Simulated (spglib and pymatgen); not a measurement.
Space group P6₃mc (No. 186); a = b = 3.781 Å, c = 6.217 Å, α = β = 90.00°, γ = 120.00°

```tsv
atom	site	symmetry	x	y	z
Cu	2b	3m.	0.3333	0.6667	0.3741
Cl	2b	3m.	0.3333	0.6667	0.0009
```

Do the factor-group analysis of the Γ-point phonons.

Point group 6mm, 4 atoms in the primitive cell, 12 modes. Γ = 2A1 + 2B1 + 2E1 + 2E2. Acoustic: A1 + E1. IR active: A1 + E1. Raman active: A1 + E1 + 2E2. Silent: 2B1. (Labels as in phonopy's character tables, standard setting.)

Which tensor components does the point group allow?


| Quantity | Value |
|---|---|
| Point group | 6mm |
| Centre of inversion | no |
| Chiral (Sohncke) group | no |
| Spontaneous polarisation | allowed, components z |
| Dielectric tensor | 2 independent; non-zero ε11, ε22, ε33 |
| Piezoelectric tensor | 3 independent; non-zero d15, d24, d31, d32, d33 |
| Elastic tensor | 5 independent; non-zero C11, C12, C13, C22, C23, C33, C44, C55, C66 |

(Cartesian frame: a along x, b in the xy plane; Voigt indices.)

The structure is the DFT-relaxed one (GGA, GGA+U or r2SCAN) of Materials Project entry mp-1184046. Worked out with spglib and pymatgen to 0.01 Å.
